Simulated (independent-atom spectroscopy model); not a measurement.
**Data sheet for SmCd₂ from an independent-atom model**

Density 8.391 g/cm³ (from a cell in the Crystallography Open Database); formula mass 375 g/mol; mass fractions Sm 40.1 %, Cd 59.9 %.

**Electron mean free paths.** Computed with TPP-2M (inelastic) and free-atom Dirac partial waves (elastic, transport); the effective attenuation length for overlayers is L = λ(1 − 0.738 ω) with albedo ω = λ/(λ + λ_tr). The TPP-2M gap parameter is set to 0, which shortens the paths if the solid is an insulator. Both formulas are extrapolated above 2 keV.

TPP-2M valence count per formula unit: 33; free-electron plasmon energy 24.7 eV.

| energy (eV) | inelastic λ (nm) | elastic (nm) | transport (nm) | albedo | attenuation length (nm) |
| --- | --- | --- | --- | --- | --- |
| 300 | 0.740 | 0.520 | 1.62 | 0.313 | 0.569 |
| 1200 | 1.93 | 1.01 | 5.26 | 0.268 | 1.55 |
| 1400 | 2.17 | 1.09 | 6.28 | 0.257 | 1.76 |
| 1450 | 2.23 | 1.11 | 6.53 | 0.254 | 1.81 |
| 1550 | 2.35 | 1.15 | 7.07 | 0.249 | 1.91 |
| 2000 | 2.86 | 1.31 | 9.70 | 0.228 | 2.38 |
| 5000 | 6.00 | 2.17 | 33.7 | 0.151 | 5.33 |
| 10000 | 10.7 | 3.29 | 93.5 | 0.103 | 9.90 |

**Photoelectron survey.** Simulated survey. Each area is atoms × Dirac-Hartree-Slater cross section × dipole angular factor (unpolarised light) × TPP-2M mean free path, with flat transmission and tabulated elemental binding energies, so there are no chemical shifts. The TPP-2M gap parameter is set to 0, which shortens the paths if the solid is an insulator. At this photon energy non-dipole terms are ignored and TPP-2M is extrapolated. Listed are full shells bound by more than 14 eV, with kinetic energy above 150 eV and area above 1 % of the strongest (a doublet is listed only if both partners pass the cuts on binding and kinetic energy, and then whole if its stronger partner passes 1 %); Auger lines and the 2s levels of N, O and F are left out, and shallow levels are bands in real solids.

Conditions: photon energy 9251.7 eV, 54.7° between source and analyser.

```
binding energy (eV)  assignment  relative intensity
               21.3       Sm 5p                 1.6
               63.9       Cd 4p                 6.2
              109.8       Cd 4s                 4.0
              129.0       Sm 4d                 4.5
              247.4    Sm 4p3/2                 7.2
              265.6    Sm 4p1/2                 4.3
              347.2       Sm 4s                 4.9
              405.2    Cd 3d5/2                 4.5
              411.9    Cd 3d3/2                 3.3
              618.4    Cd 3p3/2                22.2
              652.6    Cd 3p1/2                12.8
              772.0       Cd 3s                19.3
             1083.4    Sm 3d5/2                12.4
             1110.9    Sm 3d3/2                 9.2
             1419.8    Sm 3p3/2                30.1
             1541.0    Sm 3p1/2                17.5
             1723.0       Sm 3s                17.7
             3538.0    Cd 2p3/2               100.0
             3727.0    Cd 2p1/2                56.6
             4018.0       Cd 2s                65.9
             6716.0    Sm 2p3/2                75.4
             7312.0    Sm 2p1/2                36.5
             7737.0       Sm 2s                20.3
```

**X-ray fluorescence.** Calculated with the Sherman equation for a thick sample under monochromatic light: primary fluorescence only, ideal detector. Only a fixed set of main lines is modelled (Kα, Kβ; from Sc Lℓ, Lη, Lα, Lβ1-4,6,15, Lγ1-3; from Gd Mα and Mβ, which are rough), and Siegbahn partners within 80 eV are merged at their weighted mean. Lines under 1 keV or 0.3 % are left out.

Conditions: 20.216 keV photons, incidence 45°, take-off 45° from the surface.

| energy (keV) | assignment | relative intensity | depth (μm) |
| --- | --- | --- | --- |
| 2.767 | Cd Lℓ | 0.63 | 0.84 |
| 3.133 | Cd Lα1,2 | 22.6 | 1.1 |
| 3.317 | Cd Lβ1 | 10.0 | 1.3 |
| 3.389 | Cd Lβ3,4 | 6.2 | 1.4 |
| 3.528 | Cd Lβ2,15 | 3.0 | 1.5 |
| 3.718 | Cd Lγ1 | 0.73 | 0.92 |
| 3.951 | Cd Lγ2,3 | 0.72 | 0.85 |
| 4.993 | Sm Lℓ | 3.0 | 1.4 |
| 5.589 | Sm Lη | 1.6 | 1.8 |
| 5.633 | Sm Lα1,2 | 100.0 | 1.8 |
| 6.196 | Sm Lβ4 | 15.5 | 2.3 |
| 6.206 | Sm Lβ1 | 77.2 | 2.3 |
| 6.317 | Sm Lβ3 | 23.7 | 2.4 |
| 6.370 | Sm Lβ6 | 1.3 | 2.4 |
| 6.587 | Sm Lβ2,15 | 24.3 | 2.6 |
| 7.183 | Sm Lγ1 | 13.8 | 2.4 |
| 7.482 | Sm Lγ2,3 | 9.2 | 2.3 |

The depth is the 1/e sampling depth of each line in this geometry.
